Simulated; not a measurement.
MoSe2:
```xyz
6
Lattice="3.3073 0.0000 0.0000 -1.6537 2.8642 0.0000 0.0000 0.0000 13.1651" Properties=species:S:1:pos:R:3 pbc="T T T"
Mo     1.6537     0.9547     9.8738
Mo     0.0000     1.9095     3.2913
Se     0.0000     1.9095    11.5287
Se     1.6537     0.9547     1.6364
Se     1.6537     0.9547     4.9461
Se     0.0000     1.9095     8.2189
```

Relaxed with r²SCAN+D4. Special points in fractions of this cell's reciprocal vectors: Γ (0.000, 0.000, 0.000); M (0.500, 0.000, 0.000); K (0.333, 0.333, 0.000); A (0.000, 0.000, 0.500); L (0.500, 0.000, 0.500); H (0.333, 0.333, 0.500).

Question: List the band energies nearest the valence-band maximum at these points for DFT-r²SCAN+D4 with PAW potentials.

Answer: In eV from the valence-band maximum; about four levels below and three above (degenerate sets whole), none deeper than 8.9 eV; points with the same levels are listed once.

| k | below | above |
|---|---|---|
| Γ | -1.65 -1.65 -1.01 -0.99 0.00 | 2.59 2.59 2.64 2.64 |
| M | -1.29 -1.17 -1.10 -1.09 | 1.61 1.65 1.94 |
| K | -2.53 -2.53 -0.47 -0.32 | 1.17 1.17 1.96 |
| A | -1.67 -1.67 -1.67 -1.67 -0.21 -0.21 | 2.61 2.61 2.61 2.61 |
| L | -1.20 -1.20 -1.12 -1.12 | 1.63 1.63 2.08 2.08 |
| H | -2.66 -2.66 -0.41 -0.41 | 1.17 1.17 2.37 2.37 |

Space group P6_3/mmc. The r²SCAN+D4 relaxation kept the symmetry of its start; of distortions, only those at the zone centre were tested. No spin polarisation was allowed. Spin–orbit coupling is left out wherever it is not named.

Potentials: the earlier of the program's two PAW sets.
